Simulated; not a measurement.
Ni (dhcp (α-La type), P6_3/mmc) at seven volumes, PBEsol in a plane-wave PAW code, shape and atoms relaxed at each. One row is withheld.

```
V (Å³/atom)  P (GPa)
-----------  -------
9.465          26.98
9.777          16.37
10.089          7.47
10.401          0.00
10.713         -6.28
11.025             ?
11.337        -15.96
```

Question: Fit the shown pressures and predict the withheld one.

Answer: P = (3/2)B₀(x^(7/2) − x^(5/2))[1 + (3/4)(B′ − 4)(x − 1)] with x = (V₀/V)^(2/3). Least squares on the six rows gives V₀ = 10.401 Å³/atom, B₀ = 228 GPa, B′ = 4.82. At V = 11.025, x = 0.9619 and P = -11.55 GPa. The run itself gave -11.55 GPa.

The start of the workflow was typed in or built on a structure type; the Crystallography Open Database files this formula in space group No. 194, but the cells were not matched. It is not the phase usual at ambient conditions (space group No. 225). The PBEsol relaxation kept the symmetry of its start; its stability against distortions is not shown here. The final state is ferromagnetic, chosen from 3 collinear starts compared on coarse meshes (ties went to the first, and starts can fall back to one state), not a proven ground state.

Potentials: the earlier of the program's two PAW sets. The files were generated under PBE; for other functionals the program regenerates the frozen cores, and for LDA and PBEsol the local potential too.
